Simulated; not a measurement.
**Is this Be3TeF4 stable against decomposition?**

Level of theory: DFT PBE, scalar-relativistic, plane waves, PAW. All cells share a 420 eV cutoff and Γ-centred k meshes spaced at most about 0.3 Å⁻¹ (2π included). No spin polarisation.

Formation energies are uncorrected and refer to the elements' standard structures at the same level (F₂ as a molecule).

Temperature and zero-point effects are left out. Spin–orbit coupling, which can matter for Te, is left out. The reference form of Te is held partly by dispersion forces, which this level lacks.

The competitors are the elements and 4 reference phases of this chemical system (from databases or known types: BeF2, BeTe, TeF4, TeF6), relaxed at the same level; other known phases may be missing.

The candidate was reached from: a relaxed cell, shaken at random and relaxed again.

Space group P1 (No. 1). a = 4.519 Å, b = 5.824 Å, c = 6.088 Å, α = 75.27°, β = 70.85°, γ = 70.30°
| atom | site | symmetry | x | y | z |
| --- | --- | --- | --- | --- | --- |
| Be | 1a | 1 | 0.1399 | 0.6377 | 0.1620 |
| Be | 1a | 1 | 0.8952 | 0.0173 | 0.4516 |
| Be | 1a | 1 | 0.6052 | 0.9078 | 0.9695 |
| Te | 1a | 1 | 0.3897 | 0.1906 | 0.2674 |
| F | 1a | 1 | 0.8445 | 0.6709 | 0.0711 |
| F | 1a | 1 | 0.7660 | 0.0259 | 0.7172 |
| F | 1a | 1 | 0.3369 | 0.8014 | 0.9630 |
| F | 1a | 1 | 0.0226 | 0.7485 | 0.3982 |

Task: Into what would it decompose?

Result: Its formation energy is -2.432 eV/atom. The lowest competing mixture at this composition is this:

```csv
phase,space group,source,share of atoms,ΔE_f (eV/atom)
BeF2,P3_121 (No. 152),Materials Project,0.7500,-3.252
BeTe,F-43m (No. 216),COD,0.2500,-0.361
```

The mixture lies at -2.529 eV/atom, and the candidate lies 97 meV/atom above it (98 meV/atom from unrounded values). The candidate matches no cell in the subsets of the Crystallography Open Database and the Materials Project at hand. It is metastable at best. Checks: phonons real on a 2×1×1 q mesh, imaginary between its points (to 41i cm⁻¹, which can come from the interpolation).
